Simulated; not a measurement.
input.yaml

```yaml
crystal:
  lattice:
    - [3.674774516, 0.0, 0.0]
    - [-1.8373872581, 3.1824480841, 0.0]
    - [0.0, 0.0, 13.1155155546]
  atoms:
    - { symbol: Ti, position: [0.0, 0.0, 0.5] }
    - { symbol: Ti, position: [0.0, 0.0, 0.2761377421] }
    - { symbol: Ti, position: [0.0, 0.0, 0.7238622579] }
    - { symbol: Mo, position: [0.0, 0.0, 0.0] }
    - { symbol: Sb, position: [0.3333333333, 0.6666666667, 0.8614923679] }
    - { symbol: Sb, position: [0.3333333333, 0.6666666667, 0.4046928029] }
    - { symbol: Sb, position: [0.6666666667, 0.3333333333, 0.1385076321] }
    - { symbol: Sb, position: [0.6666666667, 0.3333333333, 0.5953071971] }
basis:
  ecutwfc: 420
kpoints:
  mp_grid: { grid: [12, 12, 4] }
hamiltonian:
  xc: pbe
scf:
  occupations: { method: gaussian, width: 0.1 }
output:
  forces: true
  stress: true
  eigenvalues: true
```

Launched with
```bash
dft run input.yaml --threads 1 --pin off --max-ram 2560MiB --backend cpu --events-out ev --progress --plain --runs-dir out
```

The calculation used DFT PBE, scalar-relativistic, plane waves, PAW.

From the run's log, abridged:

```
Pseudopotentials: kind: paw
Pseudopotential: Ti, paw, valence charge 12, recommended cutoff 420 eV (normal)
Pseudopotential: Mo, paw, valence charge 14, recommended cutoff 420 eV (normal)
Pseudopotential: Sb, paw, valence charge 15, recommended cutoff 420 eV (normal)
Functional definition: PBE
Crystal: 8 atoms, lattice volume = 153.383 Å³
Basis set: ecut = 420 eV, 3031 PW (Γ), exchange–correlation on 50×50×180 points (8 copies of the dense FFT grid, shifted against one another)
Bands: 66, of which v1, the nominal top of the filled ones, is band 55 counted from 1 (54 counted from 0)
Symmetry: 12 space group operations
Space group: P-3m1 (ITA 164), of the structure as read, at distance tolerance 5.4e-5 Å
k-points: 69 of 576
Initial density: superposition of atomic densities (neutral atoms: chi_scale 0, normalization atom), corrected by the library's trained network
Initial wavefunctions: pseudopotential atomic-orbital guess
Functional: x = pbe(κ = 0.804, μ = 0.21951497), c = pbe(β = 0.06672455)
SCF iter   1: F=—  HF=-38392.150064 eV  |F-HF|=—  |Δ(HF+E_count)|=         —  Δρ=6.78e-3  dr2=4.79e-1  ethr=1.77e-3  ⟨swp⟩=6.1  Hψ=16044  notcnv=0
SCF iter   2: F=—  HF=-38392.141204 eV  |F-HF|=—  |Δ(HF+E_count)|=   8.86e-3  Δρ=3.59e-3  dr2=1.74e-1  ethr=4.35e-4  ⟨swp⟩=1.0  Hψ=5244  notcnv=0  defer=4
SCF iter   3: F=—  HF=-38392.134795 eV  |F-HF|=—  |Δ(HF+E_count)|=   6.41e-3  Δρ=7.48e-4  dr2=1.50e-2  ethr=1.58e-4  ⟨swp⟩=1.1  Hψ=4361  notcnv=0  defer=4
SCF iter   4: F=—  HF=-38392.133891 eV  |F-HF|=—  |Δ(HF+E_count)|=   9.04e-4  Δρ=3.28e-4  dr2=4.97e-4  ethr=1.36e-5  ⟨swp⟩=1.8  Hψ=4631  notcnv=0  defer=4
SCF iter   5: F=—  HF=-38392.133858 eV  |F-HF|=—  |Δ(HF+E_count)|=   3.32e-5  Δρ=1.16e-4  dr2=8.92e-5  ethr=4.52e-7  ⟨swp⟩=2.0  Hψ=5507  notcnv=0  defer=4
SCF iter   6: F=—  HF=-38392.133906 eV  |F-HF|=—  |Δ(HF+E_count)|=   4.88e-5  Δρ=3.83e-5  dr2=1.20e-5  ethr=8.11e-8  ⟨swp⟩=2.2  Hψ=7057  notcnv=0  defer=6
SCF iter   7: F=—  HF=-38392.133906 eV  |F-HF|=—  |Δ(HF+E_count)|=   7.47e-7  Δρ=1.08e-5  dr2=2.30e-7  ethr=1.09e-8  ⟨swp⟩=2.1  Hψ=5039  notcnv=0  defer=6
SCF iter   8: F=-38392.133906 eV  HF=-38392.133906 eV  |F-HF|=3.66e-9  |Δ(HF+E_count)|=   1.07e-8  Δρ=3.20e-6  dr2=1.44e-8  ethr=9.09e-11  ⟨swp⟩=9.7  Hψ=17360  notcnv=0
SCF 1 converged in 8 iterations: F = -38392.133906 eV  dr2 = 1.44e-8
SCF converged after 8 iterations
Free energy (F): -38392.133906 eV
Harris-Foulkes:  -38392.133906 eV  (|F-HF|=3.66e-9)
Internal energy: -38392.111834 eV  (E = F + TS)
E sigma→0 (E₀):  -38392.122870 eV
Entropy (-TS):   -0.022072 eV (-2.759 meV/atom)
Fermi energy:    15.149763 eV
--- Per-component energies (eV) ---
  E_band       = -919.832313
  E_kinetic    = 2118.023129
  E_local      = -9341.224818  (includes V_loc(G=0)·N_el)
  E_nonlocal   = 1631.799362
  E_hartree    = 4162.104672
  E_xc         = -1040.173027
  E_vxc        = -994.729625  (∫ρ·V_xc dr)
  E_paw        = -24659.980134  (= ΣΔE_a)
  E_vpaw       = -2657.909045  (= ΣTr[D̂ρ^β])
  E_aug_tail   = 0.000402  (compensation charges beyond the density's cutoff)
  E_ewald      = -11262.661420
  E_smearing   = -0.022072  (= −TS)
--- Forces (eV/Å), atoms counted from 1 ---
  atom   1  Ti     0.00000000     0.00000000     0.00000000
  atom   2  Ti     0.00000000     0.00000000    -0.99816096
  atom   3  Ti     0.00000000     0.00000000     0.99816096
  atom   4  Mo     0.00000000     0.00000000     0.00000000
  atom   5  Sb     0.00000000     0.00000000     0.52825798
  atom   6  Sb     0.00000000     0.00000000    -4.52838591
  atom   7  Sb     0.00000000     0.00000000    -0.52825798
  atom   8  Sb     0.00000000     0.00000000     4.52838591
--- Stress (GPa, compression-positive) ---
       18.446114       0.000000       0.000000
        0.000000      18.446114       0.000000
        0.000000       0.000000      16.583400
  P = ⅓ Tr σ = 17.8252 GPa (178.252 kbar)
--- Band table (eV; the first three rows and the last of 69) ---
  k-point 0: bands = ["-45.9291", "-41.8575", "-41.8571", "-41.3881", "-20.0469", "-19.9927", "-19.9927", "-18.1856", "-18.1856", "-18.1844", "-18.1844", "-18.1438", "-18.1020", "-17.9964", "-17.9964", "-17.6529", "-13.8056", "-13.8056", "-13.7351", "-13.7351", "-13.7344", "-13.7191", "-13.7061", "-13.7061", "-13.6596", "-13.6596", "-13.6573", "-13.6573", "-13.6531", "-13.6531", "-13.6466", "-13.6466", "-13.6370", "-13.6370", "-13.6258", "-13.6225", "2.4079", "3.8178", "4.2028", "5.4553", "8.9102", "11.0959", "11.9473", "12.1487", "12.1487", "13.1367", "13.1367", "13.4610", "14.1595", "14.1595", "14.5683", "14.5683", "15.0101", "15.0101", "15.2001", "15.2001", "15.5032", "15.5266", "15.7292" ...
  k-point 1: bands = ["-45.9291", "-41.8575", "-41.8571", "-41.3881", "-20.0469", "-19.9927", "-19.9927", "-18.1856", "-18.1856", "-18.1844", "-18.1844", "-18.1440", "-18.1018", "-17.9964", "-17.9964", "-17.6529", "-13.8056", "-13.8056", "-13.7351", "-13.7351", "-13.7344", "-13.7190", "-13.7061", "-13.7061", "-13.6600", "-13.6600", "-13.6566", "-13.6566", "-13.6535", "-13.6535", "-13.6464", "-13.6464", "-13.6371", "-13.6371", "-13.6258", "-13.6225", "2.4135", "3.7066", "4.3988", "5.3283", "9.1325", "10.5576", "12.1543", "12.1543", "12.4475", "13.0997", "13.0997", "13.3698", "14.2735", "14.2735", "14.5831", "14.5831", "14.9341", "14.9341", "15.1348", "15.1348", "15.3318", "15.6699", "15.7614" ...
  k-point 2: bands = ["-45.9291", "-41.8575", "-41.8571", "-41.3881", "-20.0469", "-19.9927", "-19.9927", "-18.1856", "-18.1856", "-18.1844", "-18.1844", "-18.1441", "-18.1016", "-17.9964", "-17.9964", "-17.6529", "-13.8056", "-13.8056", "-13.7351", "-13.7351", "-13.7344", "-13.7190", "-13.7061", "-13.7061", "-13.6603", "-13.6603", "-13.6557", "-13.6557", "-13.6542", "-13.6542", "-13.6462", "-13.6462", "-13.6372", "-13.6372", "-13.6258", "-13.6225", "2.4193", "3.6331", "4.6018", "5.1582", "9.5408", "9.9810", "12.1601", "12.1601", "13.0037", "13.0659", "13.0659", "13.0753", "14.4133", "14.4133", "14.6788", "14.6788", "14.7263", "14.7263", "15.0931", "15.0931", "15.2488", "15.7178", "15.7954", ...
  k-point 68: bands = ["-45.9238", "-41.8528", "-41.8524", "-41.3819", "-20.0443", "-20.0443", "-20.0400", "-18.2226", "-18.2226", "-18.2225", "-18.2225", "-18.1392", "-18.1006", "-18.0210", "-18.0210", "-17.6680", "-13.8074", "-13.7483", "-13.7483", "-13.7215", "-13.7215", "-13.7146", "-13.7111", "-13.6898", "-13.6898", "-13.6541", "-13.6500", "-13.6452", "-13.6452", "-13.6417", "-13.6417", "-13.6394", "-13.6386", "-13.6317", "-13.6042", "-13.6042", "5.5561", "5.5561", "6.2209", "6.2209", "10.0340", "10.0340", "10.2189", "10.5614", "10.8802", "10.8802", "12.0185", "12.0185", "12.0737", "12.5539", "12.5539", "12.5755", "14.7276", "14.7276", "15.2531", "15.5921", "15.5921", "15.6974", "16.413 ...
```

The calculation finished and met its thresholds.

Time: 39 s on 1 thread of Arm Neoverse V1, with other jobs on the host, peak memory 0.74 GiB.